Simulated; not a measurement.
A starting guess for ScAl3:

```yaml
crystal:
  lattice:
    - [4.06644, 0.00000, 0.00000]
    - [0.00000, 4.06644, 0.00000]
    - [0.00000, 0.00000, 4.06644]
  atoms:
    - { symbol: Al, position: [0.00000, 0.50000, 0.50000] }
    - { symbol: Al, position: [0.50000, 0.50000, 0.00000] }
    - { symbol: Al, position: [0.50000, 0.00000, 0.50000] }
    - { symbol: Sc, position: [0.00000, 0.00000, 0.00000] }
```

### Question
What pressure does r²SCAN in a plane-wave PAW code find here?

### Answer
1.4 GPa.

### Question
Cell and atoms are relaxed under the start's symmetry. What changes?

### Answer
The volume grows by 1.5 % and the energy changes by -1 meV/atom; space group Pm-3m. Structure at the end of this first relaxation, on a coarse k-mesh:
```yaml
crystal:
  lattice:
    - [4.08625, 0.00000, 0.00000]
    - [0.00000, 4.08625, 0.00000]
    - [0.00000, 0.00000, 4.08625]
  atoms:
    - { symbol: Al, position: [0.00000, 0.50000, 0.50000] }
    - { symbol: Al, position: [0.50000, 0.50000, 0.00000] }
    - { symbol: Al, position: [0.50000, 0.00000, 0.50000] }
    - { symbol: Sc, position: [0.00000, 0.00000, 0.00000] }
```

Symmetry was held in the r²SCAN relaxation. No spin polarisation was allowed.

Potentials: the later of the program's two PAW sets.
